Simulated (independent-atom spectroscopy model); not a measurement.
Model calculation of the angle-resolved photoelectron peak ratio of a uniform film on a substrate, with effective attenuation lengths from TPP-2M inelastic mean free paths (nominal band gaps) corrected for elastic scattering by the single-scattering albedo, Dirac-Hartree-Slater cross sections, magic-angle geometry in the dipole approximation. Angles are from the surface normal. Film In₂O₃ (6.72 g/cm³) on GaAs (5.32 g/cm³), photon energy 9251.7 eV, peaks In 2p3/2 (film) and As 2s (substrate).

Attenuation lengths: 6.68 nm for the film peak in the film, 9.00 nm for the substrate peak in the film and 11.0 nm in the substrate.

Problem. The model is R = R∞·[1 − exp(−d/(L_f cos θ))]/exp(−d/(L_s cos θ)), with L_f and L_s the lengths of the film and substrate peaks in the film, and R∞ = 3.346 the ratio of the two bulk signals. How thick is the film?

```
emission angle (°)  film/substrate ratio
                 0                 0.684
                10                 0.695
                20                 0.730
                30                 0.795
                40                 0.906
                45                 0.987
                50                  1.09
                55                  1.24
```

Solution. d = 1.3 nm. At normal emission 1 − exp(−d/L_f) = 0.177 and exp(−d/L_s) = 0.866, which gives R ≈ 0.684.
